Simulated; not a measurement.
A run. Input:

Input:
```yaml
crystal:
  lattice:
    - [3.58361, 2.069, 0.0]
    - [-3.58361, 2.069, 0.0]
    - [-2.38908, 0.0, 11.107]
  atoms:
    - { symbol: Se, position: [0.0, 0.0, 0.0] }
    - { symbol: Bi, position: [0.608835, 0.391165, 0.826506] }
    - { symbol: Bi, position: [0.391165, 0.608835, 0.173494] }
    - { symbol: Se, position: [0.228805, 0.771195, 0.686414] }
    - { symbol: Se, position: [0.771195, 0.228805, 0.313586] }
    - { symbol: Ag, position: [0.517544, 0.482456, 0.5] }
kpoints:
  mp_grid: { grid: [7, 7, 3] }
hamiltonian:
  xc: r2scan
  pseudopotentials: { kind: paw }
scf:
  occupations: { method: gaussian, width: 0.05 }
relax:
  f_tol: 0.02
  max_steps: 150
  cell: {}
output: { eigenvalues: true }
```

Output (shortened):

```
Pseudopotential: Se, paw, valence charge 16
Pseudopotential: Bi, paw, valence charge 15
Pseudopotential: Ag, paw, valence charge 19
Functional definition: r2SCAN
Crystal: 6 atoms, lattice volume = 164.705 Å³
Basis set: ecut = 500 eV, 4175 PW (Γ), exchange–correlation on 128×128×360 points (64 copies of the dense FFT grid, shifted against one another)
Bands: 59, of which v1, the nominal top of the filled ones, is band 49 counted from 1 (48 counted from 0)
Symmetry: 2 space group operations
Space group: Cm (ITA 8), of the structure as read, at distance tolerance 5.5e-5 Å
k-points: 44 of 147 (time reversal used)
SCF 1 converged in 8 iterations: F = -48861.393949 eV  dr2 = 1.22e-8
relax step   1: F+E_penalty+E_count = -48861.39394876 eV  Δ(F+E_penalty+E_count) = +0.000e0 eV  max|allowed force component| = 9.525e-1 eV/Å  Δτ_max = 0.0000 Å  P = +1.226 GPa  Ω = 164.705 Å³  (8 SCF iters, dr2 threshold 1.00e-7 eV, accepted)
Crystal: 6 atoms, lattice volume = 169.034 Å³
Basis set: ecut = 500 eV, 4303 PW (Γ), exchange–correlation on 128×128×360 points (64 copies of the dense FFT grid, shifted against one another)
SCF 2 converged in 8 iterations: F = -48861.569095 eV  dr2 = 6.16e-8
relax step   2: F+E_penalty+E_count = -48861.56909468 eV  Δ(F+E_penalty+E_count) = -1.751e-1 eV  max|allowed force component| = 4.742e-1 eV/Å  Δτ_max = 0.1959 Å  P = -2.556 GPa  Ω = 169.034 Å³  energy of the carried Pulay correction = -5.811e-4 eV  (8 SCF …
Crystal: 6 atoms, lattice volume = 157.029 Å³
Basis set: ecut = 500 eV, 3973 PW (Γ), exchange–correlation on 128×128×360 points (64 copies of the dense FFT grid, shifted against one another)
SCF 3 converged in 8 iterations: F = -48861.691341 eV  dr2 = 1.03e-7
relax step   3: F+E_penalty+E_count = -48861.69134098 eV  Δ(F+E_penalty+E_count) = -1.222e-1 eV  max|allowed force component| = 1.481e-1 eV/Å  Δτ_max = 0.1952 Å  P = +0.633 GPa  Ω = 157.029 Å³  energy of the carried Pulay correction = +1.069e-3 eV  (8 SCF …
Crystal: 6 atoms, lattice volume = 159.959 Å³
Basis set: ecut = 500 eV, 4063 PW (Γ), exchange–correlation on 128×128×360 points (64 copies of the dense FFT grid, shifted against one another)
SCF 4 converged in 8 iterations: F = -48861.710214 eV  dr2 = 3.60e-7
relax step   4: F+E_penalty+E_count = -48861.71021377 eV  Δ(F+E_penalty+E_count) = -1.887e-2 eV  max|allowed force component| = 5.496e-2 eV/Å  Δτ_max = 0.0721 Å  P = -0.131 GPa  Ω = 159.959 Å³  energy of the carried Pulay correction = +6.549e-4 eV  (8 SCF …
Crystal: 6 atoms, lattice volume = 159.205 Å³
Basis set: ecut = 500 eV, 4047 PW (Γ), exchange–correlation on 128×128×360 points (64 copies of the dense FFT grid, shifted against one another)
SCF 5 converged in 7 iterations: F = -48861.711133 eV  dr2 = 4.75e-7
relax step   5: F+E_penalty+E_count = -48861.71113318 eV  Δ(F+E_penalty+E_count) = -9.194e-4 eV  max|allowed force component| = 1.390e-1 eV/Å  Δτ_max = 0.0182 Å  P = +0.184 GPa  Ω = 159.205 Å³  energy of the carried Pulay correction = +7.608e-4 eV  (7 SCF …
Crystal: 6 atoms, lattice volume = 159.694 Å³
Basis set: ecut = 500 eV, 4069 PW (Γ), exchange–correlation on 128×128×360 points (64 copies of the dense FFT grid, shifted against one another)
SCF 6 converged in 6 iterations: F = -48861.717360 eV  dr2 = 3.71e-7
relax step   6: F+E_penalty+E_count = -48861.71736042 eV  Δ(F+E_penalty+E_count) = -6.227e-3 eV  max|allowed force component| = 5.663e-2 eV/Å  Δτ_max = 0.0196 Å  P = +0.067 GPa  Ω = 159.694 Å³  energy of the carried Pulay correction = +6.921e-4 eV  (6 SCF …
Crystal: 6 atoms, lattice volume = 160.356 Å³
Basis set: ecut = 500 eV, 4073 PW (Γ), exchange–correlation on 128×128×360 points (64 copies of the dense FFT grid, shifted against one another)
SCF 7 converged in 7 iterations: F = -48861.727143 eV  dr2 = 1.66e-7
relax step   7: F+E_penalty+E_count = -48861.72714253 eV  Δ(F+E_penalty+E_count) = -9.782e-3 eV  max|allowed force component| = 3.601e-2 eV/Å  Δτ_max = 0.0529 Å  P = -0.007 GPa  Ω = 160.356 Å³  energy of the carried Pulay correction = +5.995e-4 eV  (7 SCF …
Crystal: 6 atoms, lattice volume = 161.917 Å³
Basis set: ecut = 500 eV, 4091 PW (Γ), exchange–correlation on 128×128×360 points (64 copies of the dense FFT grid, shifted against one another)
SCF 8 converged in 8 iterations: F = -48861.722790 eV  dr2 = 7.04e-8
relax step   8: F+E_penalty+E_count = -48861.72278990 eV  Δ(F+E_penalty+E_count) = +4.353e-3 eV  max|allowed force component| = 1.473e-1 eV/Å  Δτ_max = 0.0902 Å  P = -0.175 GPa  Ω = 161.917 Å³  energy of the carried Pulay correction = +3.825e-4 eV  (8 SCF …
Crystal: 6 atoms, lattice volume = 161.160 Å³
Basis set: ecut = 500 eV, 4079 PW (Γ), exchange–correlation on 128×128×360 points (64 copies of the dense FFT grid, shifted against one another)
the search or the solves at the SCF's close seem to have found levels that the self-consistency loop had missed (the run counts 1) …
SCF 9 converged in 11 iterations: F = -48861.730876 eV  dr2 = 2.60e-11
relax step   9: F+E_penalty+E_count = -48861.73087648 eV  Δ(F+E_penalty+E_count) = -3.734e-3 eV  max|allowed force component| = 3.238e-2 eV/Å  Δτ_max = 0.0402 Å  P = -0.079 GPa  Ω = 161.160 Å³  energy of the carried Pulay correction = +4.874e-4 eV  (11 SCF iters, accepted)
Crystal: 6 atoms, lattice volume = 161.045 Å³
SCF 10 converged in 7 iterations: F = -48861.734697 eV  dr2 = 1.43e-7
relax step  10: F+E_penalty+E_count = -48861.73469734 eV  Δ(F+E_penalty+E_count) = -3.821e-3 eV  max|allowed force component| = 7.073e-2 eV/Å  Δτ_max = 0.0399 Å  P = +0.006 GPa  Ω = 161.045 Å³  energy of the carried Pulay correction = +5.035e-4 eV  (7 SCF …
Crystal: 6 atoms, lattice volume = 161.525 Å³
Basis set: ecut = 500 eV, 4103 PW (Γ), exchange–correlation on 128×128×360 points (64 copies of the dense FFT grid, shifted against one another)
SCF 11 converged in 8 iterations: F = -48861.716334 eV  dr2 = 2.05e-8
relax step  11: F+E_penalty+E_count = -48861.71633406 eV  Δ(F+E_penalty+E_count) = +1.836e-2 eV  max|allowed force component| = 1.243e-1 eV/Å  Δτ_max = 0.0833 Å  P = -0.225 GPa  Ω = 161.525 Å³  energy of the carried Pulay correction = +4.368e-4 eV  (8 SCF …
Crystal: 6 atoms, lattice volume = 161.252 Å³
Basis set: ecut = 500 eV, 4087 PW (Γ), exchange–correlation on 128×128×360 points (64 copies of the dense FFT grid, shifted against one another)
SCF 12 converged in 11 iterations: F = -48861.734373 eV  dr2 = 4.30e-11
relax step  12: F+E_penalty+E_count = -48861.73437323 eV  Δ(F+E_penalty+E_count) = +3.241e-4 eV  max|allowed force component| = 1.318e-1 eV/Å  Δτ_max = 0.0476 Å  P = -0.184 GPa  Ω = 161.252 Å³  energy of the carried Pulay correction = +4.747e-4 eV  (11 SCF …
Crystal: 6 atoms, lattice volume = 160.690 Å³
Basis set: ecut = 500 eV, 4077 PW (Γ), exchange–correlation on 128×128×360 points (64 copies of the dense FFT grid, shifted against one another)
SCF 13 converged in 11 iterations: F = -48861.737916 eV  dr2 = 7.41e-12
relax step  13: F+E_penalty+E_count = -48861.73791596 eV  Δ(F+E_penalty+E_count) = -3.219e-3 eV  max|allowed force component| = 1.686e-2 eV/Å  Δτ_max = 0.0114 Å  P = +0.026 GPa  Ω = 160.690 Å³  energy of the carried Pulay correction = +5.528e-4 eV  (11 SCF iters, accepted)
Crystal: 6 atoms, lattice volume = 160.978 Å³
Basis set: ecut = 500 eV, 4075 PW (Γ), exchange–correlation on 128×128×360 points (64 copies of the dense FFT grid, shifted against one another)
SCF 14 converged in 8 iterations: F = -48861.738390 eV  dr2 = 7.04e-9
relax step  14: F+E_penalty+E_count = -48861.73839016 eV  Δ(F+E_penalty+E_count) = -4.742e-4 eV  max|allowed force component| = 3.135e-2 eV/Å  Δτ_max = 0.0302 Å  P = -0.065 GPa  Ω = 160.978 Å³  energy of the carried Pulay correction = +5.127e-4 eV  (8 SCF …
Crystal: 6 atoms, lattice volume = 160.989 Å³
SCF 15 converged in 6 iterations: F = -48861.738595 eV  dr2 = 6.49e-8
relax step  15: F+E_penalty+E_count = -48861.73859515 eV  Δ(F+E_penalty+E_count) = -2.050e-4 eV  max|allowed force component| = 2.926e-2 eV/Å  Δτ_max = 0.0048 Å  P = -0.074 GPa  Ω = 160.989 Å³  energy of the carried Pulay correction = +5.112e-4 eV  (6 SCF …
Crystal: 6 atoms, lattice volume = 160.291 Å³
Basis set: ecut = 500 eV, 4053 PW (Γ), exchange–correlation on 128×128×360 points (64 copies of the dense FFT grid, shifted against one another)
SCF 16 converged in 8 iterations: F = -48861.739371 eV  dr2 = 8.10e-9
relax step  16: F+E_penalty+E_count = -48861.73937058 eV  Δ(F+E_penalty+E_count) = -7.754e-4 eV  max|allowed force component| = 2.623e-2 eV/Å  Δτ_max = 0.0347 Å  P = +0.095 GPa  Ω = 160.291 Å³  energy of the carried Pulay correction = +6.086e-4 eV  (8 SCF …
Crystal: 6 atoms, lattice volume = 160.634 Å³
Basis set: ecut = 500 eV, 4065 PW (Γ), exchange–correlation on 128×128×360 points (64 copies of the dense FFT grid, shifted against one another)
SCF 17 converged in 6 iterations: F = -48861.739744 eV  dr2 = 3.73e-8
relax step  17: F+E_penalty+E_count = -48861.73974404 eV  Δ(F+E_penalty+E_count) = -3.735e-4 eV  max|allowed force component| = 2.567e-3 eV/Å  Δτ_max = 0.0097 Å  P = +0.004 GPa  Ω = 160.634 Å³  energy of the carried Pulay correction = +5.607e-4 eV  (6 SCF …
Crystal: 6 atoms, lattice volume = 160.634 Å³
Basis set: ecut = 500 eV, 4065 PW (Γ), exchange–correlation on 128×128×300 points (64 copies of the dense FFT grid, shifted against one another)
SCF 18 converged in 7 iterations: F = -48861.740467 eV  dr2 = 2.84e-11
relax step  18: F+E_penalty+E_count = -48861.74046709 eV  Δ(F+E_penalty+E_count) = -7.230e-4 eV  max|allowed force component| = 2.663e-3 eV/Å  Δτ_max = 0.0000 Å  P = +0.007 GPa  Ω = 160.634 Å³  stress off target by 1.84e-2 GPa  SCF on the basis re-selected at …
SCF converged after 7 iterations
Free energy (F): -48861.740467 eV
Harris-Foulkes:  -48861.740467 eV  (|F-HF|=1.46e-11)
Internal energy: -48861.738771 eV  (E = F + TS)
E sigma→0 (E₀):  -48861.739619 eV
Entropy (-TS):   -0.001696 eV (-0.283 meV/atom)
Fermi energy:    10.698429 eV
--- Per-component energies (eV) ---
  E_band       = -1726.766558
  E_kinetic    = 1482.680599
  E_local      = -13340.320430  (includes V_loc(G=0)·N_el)
  E_nonlocal   = -575.286446
  E_hartree    = 5971.754789
  E_xc         = -754.165852
  E_vxc        = -891.398889  (∫ρ·V_xc dr)
  E_paw        = -31076.462662  (= ΣΔE_a)
  E_vpaw       = -401.808078  (= ΣTr[D̂ρ^β])
  E_aug_tail   = -0.001091  (compensation charges beyond the density's cutoff)
  E_vtau       = 55.857934  (kinetic-family band-sum trace: ∫τ·v_τ [+ j·A + Jᵃ·Aᵃ] dr)
  E_ewald      = -10565.885152
  E_core_change = -4.052527  (= ΣΔE_core)
  E_smearing   = -0.001696  (= −TS)
  E_closure    =  0.000000  (closes the sum)
  Σ components = -48861.740467   (vs F -48861.740467, Δ=0.00e0)
--- Forces (eV/Å), atoms counted from 1 ---
  atom   1  Se     0.00002867     0.00000000     0.00059201
  atom   2  Bi    -0.00175161     0.00000000    -0.00189155
  atom   3  Bi     0.00119248     0.00000000     0.00168539
  atom   4  Se    -0.00210260     0.00000000     0.00109058
  atom   5  Se     0.00266334     0.00000000    -0.00173479
  atom   6  Ag    -0.00003020     0.00000000     0.00025850
  max |Σ_I F_I| component: 1.40e-7 eV/Å
--- Stress (GPa, compression-positive) ---
        0.014062       0.000000       0.008713
        0.000000       0.005260       0.000000
        0.008713       0.000000       0.000814
  P = ⅓ Tr σ = 0.0067 GPa (0.067 kbar)
--- Band table (eV; the first three rows and the last of 44) ---
  k-point 0: bands = ["-83.9449", "-46.6545", "-46.5730", "-46.5716", "-38.6913", "-38.6911", "-38.6902", "-38.6901", "-38.6602", "-38.6600", "-38.6520", "-38.6518", "-38.6489", "-38.6479", "-38.6418", "-38.6416", "-38.6313", "-38.6308", "-38.6232", …
  k-point 1: bands = ["-83.9449", "-46.6545", "-46.5730", "-46.5716", "-38.6913", "-38.6911", "-38.6902", "-38.6901", "-38.6602", "-38.6600", "-38.6520", "-38.6518", "-38.6489", "-38.6479", "-38.6418", "-38.6416", "-38.6313", "-38.6308", "-38.6232", …
  k-point 2: bands = ["-83.9449", "-46.6545", "-46.5731", "-46.5717", "-38.6913", "-38.6911", "-38.6902", "-38.6901", "-38.6602", "-38.6600", "-38.6520", "-38.6518", "-38.6489", "-38.6479", "-38.6418", "-38.6416", "-38.6313", "-38.6308", "-38.6232", …
  k-point 43: bands = ["-83.9449", "-46.6544", "-46.5732", "-46.5722", "-38.6913", "-38.6911", "-38.6901", "-38.6900", "-38.6602", "-38.6600", "-38.6520", "-38.6518", "-38.6489", "-38.6480", "-38.6417", "-38.6416", "-38.6313", "-38.6307", "-38.6232", …
--- Relaxed structure (17 steps of the walk, 14 accepted, 1 SCFs on fresh bases) ---
  F+E_penalty+E_count = -48861.74046709 eV   max|allowed force component| = 2.663e-3 eV/Å   (the final SCF, on the basis selected at the relaxed cell)
  cell:  # Å, volume = 160.6337 Å³
    - [3.5951443469327957, 2.221242268311213, 0.0427658492499871]
    - [-3.5951443469327957, 2.221242268311213, -0.04276584924998698]
    - [-2.2642216002161497, 3.5849025558160943e-16, 10.030668945697805]
  atoms:
    - { symbol: Se, position: [0.002924807134407485, -0.002924807134407485, -6.4226793990211155e-6] }
    - { symbol: Bi, position: [0.604516260599788, 0.39548373940021186, 0.819155363545626] }
    - { symbol: Bi, position: [0.4013843365309704, 0.5986156634690295, 0.18084298884350603] }
    - { symbol: Se, position: [0.21638834244727334, 0.7836116575527267, 0.6603209178593594] }
    - { symbol: Se, position: [0.789447551831041, 0.2105524481689589, 0.3396995921006569] }
    - { symbol: Ag, position: [0.5028827014565194, 0.49711729854348047, 0.49998756033024994] }
```

Cost: roughly 21 core-minutes on shared cores.

Space group C2/m after relaxation; the starting cell, with Ag off the inversion centre, is Cm. The start of the workflow was typed in or built on a structure type; neither database checked (COD, Materials Project) lists it. Whether it is the stable phase at ambient conditions was not checked. The cell was relaxed with r²SCAN under the symmetry of its start; whether a distortion lowers the energy is not shown. No spin polarisation was allowed. Spin–orbit coupling is left out wherever it is not named.

Potentials: the later of the program's two PAW sets.

The program is a plane-wave DFT code.
